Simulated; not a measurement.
TiPbO₃:
```cif
data_O3PbTi
_chemical_formula_sum 'Ti1 Pb1 O3'
_space_group_name_H-M_alt 'P4mm'
_space_group_IT_number 99
_space_group_name_Hall 'P 4 -2'
_cell_length_a 3.85512
_cell_length_b 3.85512
_cell_length_c 4.05384
_cell_angle_alpha 90.000
_cell_angle_beta 90.000
_cell_angle_gamma 90.000
loop_
_atom_site_label
_atom_site_type_symbol
_atom_site_symmetry_multiplicity
_atom_site_Wyckoff_symbol
_atom_site_fract_x
_atom_site_fract_y
_atom_site_fract_z
_atom_site_occupancy
Ti1 Ti 1 b 0.50000 0.50000 0.57244 1
Pb1 Pb 1 a 0.00000 0.00000 0.10628 1
O1 O 2 c 0.00000 0.50000 0.50015 1
O2 O 1 b 0.50000 0.50000 0.01119 1
```

Relaxed with plane-wave PAW LDA. Indices refer to the conventional cell of P4mm, a = b = 3.8551 Å, c = 4.0538 Å, α = β = γ = 90.00°.

Simulate the powder diffraction pattern (Co Kα, λ = 1.79026 Å; lines above 1 %) up to 2θ = 90°.

Simulated powder pattern, Co Kα, λ = 1.79026 Å (kinematic, ideal powder, no thermal factors, no anomalous dispersion; the 30 strongest lines at most, above 1 %, up to 2θ = 90°):

| 2θ (°) | d (Å) | I/Imax (%) | hkl |
|---|---|---|---|
| 25.51 | 4.054 | 24 | (001) |
| 26.85 | 3.855 | 38 | (100) |
| 37.38 | 2.794 | 100 | (101) |
| 38.34 | 2.726 | 46 | (110) |
| 46.62 | 2.262 | 39 | (111) |
| 52.41 | 2.027 | 13 | (002) |
| 55.34 | 1.928 | 26 | (200) |
| 59.86 | 1.794 | 13 | (102) |
| 61.89 | 1.741 | 10 | (201) |
| 62.56 | 1.724 | 9.2 | (210) |
| 66.78 | 1.627 | 21 | (112) |
| 68.69 | 1.587 | 37 | (211) |
| 79.71 | 1.397 | 15 | (202) |
| 82.10 | 1.363 | 8.4 | (220) |
| 82.97 | 1.351 | 1.7 | (003) |
| 85.94 | 1.313 | 11 | (212) |
| 87.71 | 1.292 | 4.6 | (221) |
| 88.31 | 1.285 | 2.1 | (300) |
| 89.17 | 1.275 | 11 | (103) |

Symmetry was held in the LDA relaxation; phonons on a q-mesh show no instability. No spin polarisation was allowed. Scalar-relativistic: spin–orbit coupling is off unless named, which matters more the heavier the elements.

Potentials: the earlier of the program's two PAW sets. The files were generated under PBE; for other functionals the program regenerates the frozen cores, and for LDA and PBEsol the local potential too.
